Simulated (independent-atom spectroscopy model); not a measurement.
## X-ray reflectivity of La / Nb₂O₅ / Si

Model calculation of the specular X-ray reflectivity by Parratt recursion with Névot-Croce roughness and Henke factors; no beam divergence or background; θ is the grazing angle of incidence, not 2θ. Photon energy 17479.3 eV; layers from the top.

```
layer  density (g/cm³)  thickness (nm)  roughness of its top (nm)
   La             5.82            1.71                       0.57
Nb₂O₅             4.03            10.9                       0.15
   Si             2.33       substrate                       0.44
```

(θ (°), log₁₀ R): (0.090, -0.02), (0.130, -0.37), (0.170, -1.28), (0.210, -2.12), (0.250, -1.97), (0.290, -2.29), (0.330, -2.89), (0.370, -2.88), (0.410, -2.84), (0.450, -3.13), (0.490, -3.58), (0.530, -3.54), (0.570, -3.50), (0.610, -3.77), (0.650, -4.21), (0.690, -4.22), (0.730, -4.16), (0.770, -4.40), (0.810, -4.91), (0.850, -5.04), (0.890, -4.93), (0.930, -5.11), (0.970, -5.68), (1.010, -6.30), (1.050, -5.99), (1.090, -5.98), (1.130, -6.25), (1.170, -6.75), (1.210, -7.54), (1.250, -6.83), (1.290, -6.44), (1.330, -6.41), (1.370, -6.65), (1.410, -6.82), (1.450, -6.61), (1.490, -6.51), (1.530, -6.61), (1.570, -6.81), (1.610, -6.84), (1.650, -6.77)

The reflectivity stays below one half from 0.13° on. Away from its ends the grid shows 9 minima deeper than 0.02 in log₁₀ R, and log₁₀ R is -6.8 at 1.65°.
